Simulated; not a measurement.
InN (wurtzite, space group No. 186) under volume change, the unnamed program at the HSE06 level (PAW), shape and atoms relaxed at each volume.

```json
[
 {"V (Å³/atom)": "14.059", "E − E(relaxed) (meV/atom)": "___", "P (GPa)": "___", "gap on the k-mesh (eV)": "___"},
 {"V (Å³/atom)": "14.522", "E − E(relaxed) (meV/atom)": "28.0", "P (GPa)": "10.25", "gap on the k-mesh (eV)": "0.96"},
 {"V (Å³/atom)": "14.986", "E − E(relaxed) (meV/atom)": "6.6", "P (GPa)": "4.70", "gap on the k-mesh (eV)": "0.84"},
 {"V (Å³/atom)": "15.449", "E − E(relaxed) (meV/atom)": "0.0", "P (GPa)": "0.00", "gap on the k-mesh (eV)": "0.72"},
 {"V (Å³/atom)": "15.913", "E − E(relaxed) (meV/atom)": "5.9", "P (GPa)": "-3.99", "gap on the k-mesh (eV)": "0.59"},
 {"V (Å³/atom)": "16.376", "E − E(relaxed) (meV/atom)": "___", "P (GPa)": "___", "gap on the k-mesh (eV)": "___"},
 {"V (Å³/atom)": "16.840", "E − E(relaxed) (meV/atom)": "48.0", "P (GPa)": "-10.22", "gap on the k-mesh (eV)": "0.36"}
]
```

Q: What belongs in the gaps?

A: 
- 14.059, E − E(relaxed) (meV/atom): 66.9
- 14.059, P (GPa): 16.79
- 14.059, gap on the k-mesh (eV): 1.09
- 16.376, E − E(relaxed) (meV/atom): 22.5
- 16.376, P (GPa): -7.37
- 16.376, gap on the k-mesh (eV): 0.47

Q: What does a third-order Birch–Murnaghan fit give for V₀, B₀ and B′?

A: V₀ = 15.45 Å³/atom, B₀ = 144 GPa, B′ = 4.5.

Q: How does the gap respond to pressure near equilibrium?

A: dE_g/d ln V ≈ -4.1 eV, so dE_g/dP = −(dE_g/d ln V)/B₀ ≈ 28 meV/GPa (for the gap sampled on this mesh).

Space group P6_3mc (wurtzite). The HSE06 relaxation kept the symmetry of its start. Scalar-relativistic: spin–orbit coupling is off unless named, which matters more the heavier the elements.

Potentials: the later of the program's two PAW sets.
